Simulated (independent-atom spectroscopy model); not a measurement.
Calculated: angle-resolved photoelectron peak ratio of a uniform film on a substrate, with effective attenuation lengths from TPP-2M inelastic mean free paths (nominal band gaps) corrected for elastic scattering by the single-scattering albedo, Dirac-Hartree-Slater cross sections, magic-angle geometry in the dipole approximation. Angles are from the surface normal. Film CoSi₂ (4.46 g/cm³) on Al₂O₃ (3.95 g/cm³), photon energy 1253.6 eV, peaks Co 2p3/2 (film) and O 1s (substrate).

Attenuation lengths: 0.915 nm for the film peak in the film, 1.29 nm for the substrate peak in the film and 1.62 nm in the substrate.

Question: The model is R = R∞·[1 − exp(−d/(L_f cos θ))]/exp(−d/(L_s cos θ)), with L_f and L_s the lengths of the film and substrate peaks in the film, and R∞ = 0.7844 the ratio of the two bulk signals. How thick is the film?

| emission angle (°) | film/substrate ratio |
| --- | --- |
| 0 | 1.63 |
| 10 | 1.67 |
| 20 | 1.79 |
| 30 | 2.03 |
| 40 | 2.48 |
| 45 | 2.84 |
| 50 | 3.37 |
| 55 | 4.19 |

Answer: d = 1.3 nm. At normal emission 1 − exp(−d/L_f) = 0.759 and exp(−d/L_s) = 0.364, which gives R ≈ 1.63.
